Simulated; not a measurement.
AlInN2 (chalcopyrite, I-42d) at seven volumes, PBEsol (plane waves, PAW), shape and atoms relaxed at each. One row is withheld.

| V (Å³/atom) | P (GPa) | gap on the k-mesh (eV) |
|---|---|---|
| 11.558 | ? | ? |
| 11.939 | 11.75 | 1.64 |
| 12.320 | 5.42 | 1.50 |
| 12.701 | 0.00 | 1.37 |
| 13.082 | -4.63 | 1.24 |
| 13.463 | -8.58 | 1.11 |
| 13.844 | -11.95 | 0.99 |

Problem. Fit the shown pressures and predict the withheld one.

Solution. Third-order Birch–Murnaghan: P = (3/2)B₀(x^(7/2) − x^(5/2))[1 + (3/4)(B′ − 4)(x − 1)] with x = (V₀/V)^(2/3). Least squares on the six rows gives V₀ = 12.701 Å³/atom, B₀ = 166.6 GPa, B′ = 4.25. At V = 11.558, x = 1.0649 and P = 19.21 GPa. The run itself gave 19.16 GPa.

Problem. Do the same for the gap.

Solution. A parabola in y = ln(V/V₀) gives E_g = 1.37 + (-4.4)y + (0)y² eV; at y = -0.0943 that is 1.78 eV. The run gave 1.78 eV.

The first step of the workflow began from a Materials Project structure, measured or hypothetical; the Crystallography Open Database copy checked does not list it. Whether it is the stable phase at ambient conditions was not checked. The PBEsol relaxation kept the symmetry of its start; whether a distortion lowers the energy is not shown. Scalar-relativistic: spin–orbit coupling is off unless named, which matters more the heavier the elements.

Potentials: the later of the program's two PAW sets.
